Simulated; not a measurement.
### Question
TiRu (CsCl type, Pm-3m) is relaxed with PBE in a plane-wave PAW code. What lattice parameters of the conventional cell result?

### Answer
a = 3.081 Å.

The workflow started from an entry of the Crystallography Open Database (COD). Its standing as an ambient phase is unchecked. The cell was relaxed with PBE under the symmetry of its start; its stability against distortions is not shown here. The run is not spin-polarised.

Potentials: the later of the program's two PAW sets.
